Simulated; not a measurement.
Input:

Relaxed hypothetical SiGe (space group P-6m2):

```xyz
4
Lattice="7.2116 0.0000 0.0000 -1.8029 3.1227 0.0000 0.0000 0.0000 3.1598" Properties=species:S:1:pos:R:3 pbc="T T T"
Ge     7.2116     0.0000     0.0000
Ge     3.6058     0.0000     0.0000
Si     1.8029     1.0409     1.5799
Si     5.4087     1.0409     1.5799
```

The atoms are displaced by Q × the pattern below (from a DFPT mode at M = (0.5, 0.0, 0.0), largest move 1; Q in Å), at fixed cell. (q is in reciprocal vectors of the primitive cell; the cell shown is doubled to hold the pattern.)

```tsv
atom	x	y	z
Ge1	-0.500	0.866	0.000
Ge2	0.500	-0.866	0.000
Si3	0.493	-0.853	0.000
Si4	-0.493	0.853	0.000
```

These are PBEsol (plane waves to 420 eV, PAW, scalar-relativistic) values and carry that method's errors. k mesh 15×15×15 (Γ-centred), Fermi-Dirac smearing 0.05 eV. The energy includes the smearing's −TS. With partly filled bands, energies and forces of such displacements shift with the k mesh and the smearing. SiGe was placed on the given prototype; in this space group it isn't among the measured cells at hand, so it is a hypothetical phase, unless it forms under other conditions. SiGe was relaxed with its symmetry unable to fall. The zero of ΔE is the undisplaced structure.

The scan covers Q from -0.180 to 0.180 Å in 13 points.

Q: Is this a single well or a double well?

A: A single well with its minimum at or next to zero displacement.

Q: Which space group does the distorted structure have?

A: Pmc2_1 (No. 26), lowered from P-6m2.

Q: What is the energy change at Q = 0.180 Å?

A: 26.3 meV/cell.

Q: What harmonic wavenumber does the curvature at Q = 0 give?

A: 45 cm⁻¹.

(For displaced atoms, the force is minus the slope of the energy, and its curvature is a force constant, which sets phonon frequencies.)
